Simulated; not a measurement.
Input file for the program:

Input:
```yaml
crystal:
  lattice:
    - [2.2716021899, 1.3115101358, 3.9600837873]
    - [-2.2716021899, 1.3115101358, 3.9600837873]
    - [0.0, -2.6230202717, 3.9600837873]
  atoms:
    - { symbol: Bi, position: [0.237, 0.237, 0.237] }
    - { symbol: Bi, position: [0.763, 0.763, 0.763] }
kpoints:
  mp_grid: { grid: [9, 9, 9] }
basis: { xc_grid: 2 }
hamiltonian:
  xc: pbesol
  pseudopotentials: { paw: { folder: ./paw }, kind: paw }
scf:
  occupations: { method: gaussian, width: 0.1 }
relax:
  f_tol: 0.02
  max_steps: 150
  cell: {}
output: { eigenvalues: true }
```

Output (shortened):

```
Pseudopotential: Bi, paw, valence charge 15
Functional definition: PBEsol
Crystal: 2 atoms, lattice volume = 70.788 Å³
Basis set: ecut = 420 eV, 1381 PW (Γ), exchange–correlation on 64×64×64 points (8 copies of the dense FFT grid, shifted against one another)
Bands: 19, of which v1, the nominal top of the filled ones, is band 15 counted from 1 (14 counted from 0)
Symmetry: 12 space group operations
Space group: R-3m (ITA 166), of the structure as read, at distance tolerance 4.1e-5 Å
k-points: 85 of 729
SCF iter   1: F=—  HF=-24488.944482 eV  |F-HF|=—  |Δ(HF+E_count)|=         —  Δρ=1.09e-2  dr2=7.42e-2  ethr=3.10e-3  ⟨swp⟩=6.0  Hψ=8131  notcnv=0
preconditioner: auto → Kerker (q_TF=auto, 2.365 Å⁻¹)
SCF iter   2: F=—  HF=-24488.935013 eV  |F-HF|=—  |Δ(HF+E_count)|=   9.47e-3  Δρ=7.03e-3  dr2=3.26e-2  ethr=2.47e-4  ⟨swp⟩=1.0  Hψ=2295  notcnv=0
SCF iter   3: F=—  HF=-24488.930604 eV  |F-HF|=—  |Δ(HF+E_count)|=   4.41e-3  Δρ=8.53e-4  dr2=7.36e-4  ethr=1.09e-4  ⟨swp⟩=2.1  Hψ=2895  notcnv=0
SCF iter   4: F=—  HF=-24488.930532 eV  |F-HF|=—  |Δ(HF+E_count)|=   7.20e-5  Δρ=3.87e-4  dr2=1.24e-4  ethr=2.45e-6  ⟨swp⟩=2.0  Hψ=2891  notcnv=0
SCF iter   5: F=—  HF=-24488.930499 eV  |F-HF|=—  |Δ(HF+E_count)|=   3.32e-5  Δρ=1.26e-4  dr2=2.17e-5  ethr=4.15e-7  ⟨swp⟩=2.0  Hψ=2777  notcnv=0
SCF iter   6: F=—  HF=-24488.930501 eV  |F-HF|=—  |Δ(HF+E_count)|=   2.06e-6  Δρ=2.91e-5  dr2=1.08e-6  ethr=7.24e-8  ⟨swp⟩=2.0  Hψ=2041  notcnv=0
SCF iter   7: F=-24488.930501 eV  HF=-24488.930501 eV  |F-HF|=9.58e-9  |Δ(HF+E_count)|=   1.93e-7  Δρ=5.86e-6  dr2=5.42e-8  ethr=3.33e-10  ⟨swp⟩=3.0  Hψ=6615  notcnv=0
SCF 1 converged in 7 iterations: F = -24488.930501 eV  dr2 = 5.42e-8
relax step   1: F+E_penalty+E_count = -24488.93050089 eV  Δ(F+E_penalty+E_count) = +0.000e0 eV  max|allowed force component| = 1.637e-1 eV/Å  Δτ_max = 0.0000 Å  P = -1.326 GPa  Ω = 70.788 Å³  (7 SCF iters, dr2 threshold 1.00e-7 eV, accepted)
Crystal: 2 atoms, lattice volume = 68.108 Å³
Basis set: ecut = 420 eV, 1321 PW (Γ), exchange–correlation on 64×64×64 points (8 copies of the dense FFT grid, shifted against one another)
iter 1 solved again at ethr=3.89e-6 eV; its pass at ethr=3.10e-3 eV (dr2=1.17e-3 eV) is discarded
SCF iter   1: F=—  HF=-24488.934928 eV  |F-HF|=—  |Δ(HF+E_count)|=         —  Δρ=1.14e-3  dr2=1.05e-3  ethr=3.89e-6  ⟨swp⟩=2.1  Hψ=10978  notcnv=0
preconditioner: auto → Kerker (q_TF=auto, 2.380 Å⁻¹)
SCF iter   2: F=—  HF=-24488.934874 eV  |F-HF|=—  |Δ(HF+E_count)|=   5.39e-5  Δρ=7.50e-4  dr2=5.13e-4  ethr=3.52e-6  ⟨swp⟩=1.0  Hψ=1615  notcnv=0
SCF iter   3: F=—  HF=-24488.934782 eV  |F-HF|=—  |Δ(HF+E_count)|=   9.19e-5  Δρ=1.43e-4  dr2=2.42e-5  ethr=1.71e-6  ⟨swp⟩=2.0  Hψ=2115  notcnv=0
SCF iter   4: F=—  HF=-24488.934780 eV  |F-HF|=—  |Δ(HF+E_count)|=   1.41e-6  Δρ=4.51e-5  dr2=1.43e-6  ethr=8.08e-8  ⟨swp⟩=2.0  Hψ=1977  notcnv=0
SCF iter   5: F=-24488.934781 eV  HF=-24488.934781 eV  |F-HF|=8.40e-8  |Δ(HF+E_count)|=   7.78e-7  Δρ=1.12e-5  dr2=9.52e-8  ethr=6.67e-10  ⟨swp⟩=6.0  Hψ=7759  notcnv=0
SCF 2 converged in 5 iterations: F = -24488.934781 eV  dr2 = 9.52e-8
relax step   2: F+E_penalty+E_count = -24488.93478134 eV  Δ(F+E_penalty+E_count) = -4.280e-3 eV  max|allowed force component| = 1.901e-1 eV/Å  Δτ_max = 0.0239 Å  P = +0.982 GPa  Ω = 68.108 Å³  energy of the carried Pulay correction = +1.804e-4 eV  (5 SCF …
Crystal: 2 atoms, lattice volume = 69.191 Å³
Basis set: ecut = 420 eV, 1333 PW (Γ), exchange–correlation on 64×64×64 points (8 copies of the dense FFT grid, shifted against one another)
iter 1 solved again at ethr=8.33e-7 eV; its pass at ethr=3.10e-3 eV (dr2=2.50e-4 eV) is discarded
SCF iter   1: F=—  HF=-24488.940250 eV  |F-HF|=—  |Δ(HF+E_count)|=         —  Δρ=5.58e-4  dr2=2.41e-4  ethr=8.33e-7  ⟨swp⟩=2.4  Hψ=10701  notcnv=0
preconditioner: auto → Kerker (q_TF=auto, 2.374 Å⁻¹)
SCF iter   2: F=—  HF=-24488.940236 eV  |F-HF|=—  |Δ(HF+E_count)|=   1.37e-5  Δρ=3.64e-4  dr2=1.16e-4  ethr=8.04e-7  ⟨swp⟩=1.0  Hψ=1615  notcnv=0
SCF iter   3: F=—  HF=-24488.940212 eV  |F-HF|=—  |Δ(HF+E_count)|=   2.42e-5  Δρ=6.68e-5  dr2=5.18e-6  ethr=3.88e-7  ⟨swp⟩=2.2  Hψ=2597  notcnv=0
SCF iter   4: F=—  HF=-24488.940213 eV  |F-HF|=—  |Δ(HF+E_count)|=   7.67e-7  Δρ=1.74e-5  dr2=2.62e-7  ethr=1.73e-8  ⟨swp⟩=2.0  Hψ=1871  notcnv=0
SCF iter   5: F=-24488.940213 eV  HF=-24488.940213 eV  |F-HF|=1.51e-8  |Δ(HF+E_count)|=   1.66e-7  Δρ=4.42e-6  dr2=1.44e-8  ethr=6.67e-10  ⟨swp⟩=4.5  Hψ=5727  notcnv=0
SCF 3 converged in 5 iterations: F = -24488.940213 eV  dr2 = 1.44e-8
relax step   3: F+E_penalty+E_count = -24488.94021321 eV  Δ(F+E_penalty+E_count) = -5.432e-3 eV  max|allowed force component| = 1.760e-2 eV/Å  Δτ_max = 0.0129 Å  P = -0.090 GPa  Ω = 69.191 Å³  energy of the carried Pulay correction = +1.066e-4 eV  (5 SCF …
Crystal: 2 atoms, lattice volume = 68.899 Å³
iter 1 solved again at ethr=8.06e-8 eV; its pass at ethr=3.10e-3 eV (dr2=2.42e-5 eV) is discarded
SCF iter   1: F=—  HF=-24488.940408 eV  |F-HF|=—  |Δ(HF+E_count)|=         —  Δρ=2.23e-4  dr2=2.39e-5  ethr=8.06e-8  ⟨swp⟩=3.0  Hψ=9818  notcnv=0
preconditioner: auto → Kerker (q_TF=auto, 2.375 Å⁻¹)
SCF iter   2: F=—  HF=-24488.940405 eV  |F-HF|=—  |Δ(HF+E_count)|=   2.73e-6  Δρ=1.31e-4  dr2=7.96e-6  ethr=7.98e-8  ⟨swp⟩=1.0  Hψ=1615  notcnv=0
SCF iter   3: F=—  HF=-24488.940404 eV  |F-HF|=—  |Δ(HF+E_count)|=   1.06e-6  Δρ=1.86e-5  dr2=3.06e-7  ethr=2.65e-8  ⟨swp⟩=2.0  Hψ=2891  notcnv=0
SCF iter   4: F=-24488.940404 eV  HF=-24488.940404 eV  |F-HF|=7.56e-9  |Δ(HF+E_count)|=   3.25e-8  Δρ=5.09e-6  dr2=2.43e-8  ethr=2.35e-10  ⟨swp⟩=4.5  Hψ=5543  notcnv=0
SCF 4 converged in 4 iterations: F = -24488.940404 eV  dr2 = 2.43e-8
relax step   4: F+E_penalty+E_count = -24488.94040397 eV  Δ(F+E_penalty+E_count) = -1.908e-4 eV  max|allowed force component| = 1.349e-2 eV/Å  Δτ_max = 0.0067 Å  P = -0.005 GPa  Ω = 68.899 Å³  energy of the carried Pulay correction = +1.264e-4 eV  (4 SCF …
Crystal: 2 atoms, lattice volume = 68.895 Å³
iter 1 solved again at ethr=4.86e-8 eV; its pass at ethr=3.10e-3 eV (dr2=1.46e-5 eV) is discarded
SCF iter   1: F=—  HF=-24488.940522 eV  |F-HF|=—  |Δ(HF+E_count)|=         —  Δρ=6.17e-5  dr2=3.65e-6  ethr=4.86e-8  ⟨swp⟩=3.7  Hψ=10504  notcnv=0
preconditioner: auto → Kerker (q_TF=auto, 2.375 Å⁻¹)
SCF iter   2: F=—  HF=-24488.940523 eV  |F-HF|=—  |Δ(HF+E_count)|=   3.45e-7  Δρ=4.13e-5  dr2=1.85e-6  ethr=1.22e-8  ⟨swp⟩=1.0  Hψ=1615  notcnv=0
SCF iter   3: F=-24488.940522 eV  HF=-24488.940522 eV  |F-HF|=4.30e-9  |Δ(HF+E_count)|=   3.38e-7  Δρ=6.63e-6  dr2=2.55e-8  ethr=1.08e-10  ⟨swp⟩=4.3  Hψ=7049  notcnv=0
SCF 5 converged in 3 iterations: F = -24488.940522 eV  dr2 = 2.55e-8
relax step   5: F+E_penalty+E_count = -24488.94052223 eV  Δ(F+E_penalty+E_count) = -1.183e-4 eV  max|allowed force component| = 1.370e-3 eV/Å  Δτ_max = 0.0009 Å  P = +0.001 GPa  Ω = 68.895 Å³  energy of the carried Pulay correction = +1.267e-4 eV  (3 SCF …
Crystal: 2 atoms, lattice volume = 68.895 Å³
iter 1 solved again at ethr=1.96e-7 eV; its pass at ethr=3.10e-3 eV (dr2=5.89e-5 eV) is discarded
SCF iter   1: F=—  HF=-24488.940400 eV  |F-HF|=—  |Δ(HF+E_count)|=         —  Δρ=2.23e-5  dr2=8.68e-8  ethr=1.96e-7  ⟨swp⟩=3.7  Hψ=13328  notcnv=0
preconditioner: auto → Kerker (q_TF=auto, 2.375 Å⁻¹)
SCF iter   2: F=—  HF=-24488.940397 eV  |F-HF|=—  |Δ(HF+E_count)|=   3.05e-6  Δρ=1.20e-5  dr2=3.03e-8  ethr=2.89e-10  ⟨swp⟩=2.4  Hψ=2875  notcnv=0
SCF iter   3: F=—  HF=-24488.940397 eV  |F-HF|=—  |Δ(HF+E_count)|=   1.54e-8  Δρ=1.89e-6  dr2=3.10e-9  ethr=1.01e-10  ⟨swp⟩=2.5  Hψ=2830  notcnv=0
SCF iter   4: F=—  HF=-24488.940397 eV  |F-HF|=—  |Δ(HF+E_count)|=  3.13e-10  Δρ=5.64e-7  dr2=4.03e-10  ethr=1.03e-11  ⟨swp⟩=2.0  Hψ=1852  notcnv=0
SCF iter   5: F=-24488.940397 eV  HF=-24488.940397 eV  |F-HF|=0.00e0  |Δ(HF+E_count)|=  2.55e-11  Δρ=1.07e-7  dr2=1.76e-11  ethr=1.00e-12  ⟨swp⟩=5.0  Hψ=7851  notcnv=0
SCF 6 converged in 5 iterations: F = -24488.940397 eV  dr2 = 1.76e-11
relax step   6: F+E_penalty+E_count = -24488.94039721 eV  Δ(F+E_penalty+E_count) = +1.250e-4 eV  max|allowed force component| = 1.360e-3 eV/Å  Δτ_max = 0.0000 Å  P = +0.001 GPa  Ω = 68.895 Å³  stress off target by 2.75e-2 GPa  SCF on the basis re-selected at …
basis re-selected at this cell: Δ(F+E_penalty+E_count) = +1.250e-4 eV, ΔP =  0.000 GPa vs the last step
the relaxation is at rest under the 12 symmetry operations that the run kept from its start: a minimum is not shown …
SCF converged after 5 iterations
Stability not checked: this state was not tested for a lower state beside it, because too few of the mixer's solves of this state at the end of the SCF gave a …
Free energy (F): -24488.940397 eV
Harris-Foulkes:  -24488.940397 eV  (|F-HF|=0.00e0)
Internal energy: -24488.939260 eV  (E = F + TS)
E sigma→0 (E₀):  -24488.939829 eV
Entropy (-TS):   -0.001137 eV (-0.569 meV/atom)
Fermi energy:    9.849283 eV
--- Per-component energies (eV) ---
  E_band       = -212.338523
  E_kinetic    = 508.768489
  E_local      = -2679.072703  (includes V_loc(G=0)·N_el)
  E_nonlocal   = 820.632394
  E_hartree    = 995.375008
  E_xc         = -300.613468
  E_vxc        = -261.644373  (∫ρ·V_xc dr)
  E_paw        = -21019.201564  (= ΣΔE_a)
  E_vpaw       = -591.772681  (= ΣTr[D̂ρ^β])
  E_aug_tail   = 0.000411  (compensation charges beyond the density's cutoff)
  E_ewald      = -2815.007417
  E_core_change = 0.179589  (= ΣΔE_core)
  E_smearing   = -0.001137  (= −TS)
  E_closure    = 0.000000  (closes the sum)
  Σ components = -24488.940397   (vs F -24488.940397, Δ=0.00e0)
  [band-id]    e_kinetic+e_local+e_nonlocal+2·e_hartree+e_vxc+e_vpaw+e_augmentation_tail = -212.338447   (vs E_band -212.338523, Δ=7.61e-5)
--- Forces (eV/Å), atoms counted from 1 ---
  atom   1  Bi     0.00000000     0.00000000    -0.00135968
  atom   2  Bi     0.00000000     0.00000000     0.00135968
  max |Σ_I F_I| component: 9.25e-18 eV/Å
--- Stress (GPa, compression-positive) ---
        0.015108       0.000000       0.000000
        0.000000       0.015108       0.000000
        0.000000       0.000000      -0.027520
  P = ⅓ Tr σ = 0.0009 GPa (0.009 kbar)
--- Band table (eV; the first three rows and the last of 85) ---
  k-point 0: bands = ["-13.0076", "-13.0076", "-12.8488", "-12.8488", "-12.8374", "-12.6562", "-12.6477", "-12.6477", "-12.5200", "-12.5200", "-3.3189", "2.4697", "8.3716", "8.6419", "8.6419", "12.6024", "12.9272", "12.9272", "15.3820"]
  k-point 1: bands = ["-12.9972", "-12.9953", "-12.8442", "-12.8418", "-12.8311", "-12.6620", "-12.6535", "-12.6520", "-12.5336", "-12.5312", "-3.2006", "2.1845", "8.4289", "8.6456", "8.6670", "12.2675", "12.4333", "12.6013", "14.9491"]
  k-point 2: bands = ["-12.9679", "-12.9598", "-12.8324", "-12.8219", "-12.8120", "-12.6811", "-12.6706", "-12.6628", "-12.5717", "-12.5622", "-2.8501", "1.4469", "8.5121", "8.6725", "8.7946", "11.2760", "11.7710", "11.8915", "14.9563"]
  k-point 84: bands = ["-12.8996", "-12.8968", "-12.8053", "-12.8013", "-12.7870", "-12.7022", "-12.6856", "-12.6839", "-12.6412", "-12.6409", "-1.8325", "-0.2145", "7.5928", "8.8606", "9.1396", "10.6371", "11.0117", "12.2944", "16.6228"]
--- Relaxed structure (5 steps of the walk, 5 accepted, 1 SCFs on fresh bases) ---
  F+E_penalty+E_count = -24488.94039721 eV   max|allowed force component| = 1.360e-3 eV/Å   (the final SCF, on the basis selected at the relaxed cell)
  cell:  # Å, volume = 68.8948 Å³
    - [2.262444566425634, 1.3062229794360936, 3.8854399976470027]
    - [-2.262444566425634, 1.3062229794360936, 3.8854399976470027]
    - [0.0, -2.6124459589212443, 3.8854399976305105]
  atoms:
    - { symbol: Bi, position: [0.23655961207128737, 0.23655961207128737, 0.23655961207128734] }
    - { symbol: Bi, position: [0.7634403879287127, 0.7634403879287127, 0.7634403879287125] }
```

Cost: very roughly 29 core-seconds on shared cores.

The PBEsol relaxation kept the symmetry of its start. Scalar-relativistic: spin–orbit coupling is off unless named, which matters more the heavier the elements.

Potentials: the earlier of the program's two PAW sets. The files were generated under PBE; for other functionals the program regenerates the frozen cores, and for LDA and PBEsol the local potential too.

The program is a plane-wave DFT code.
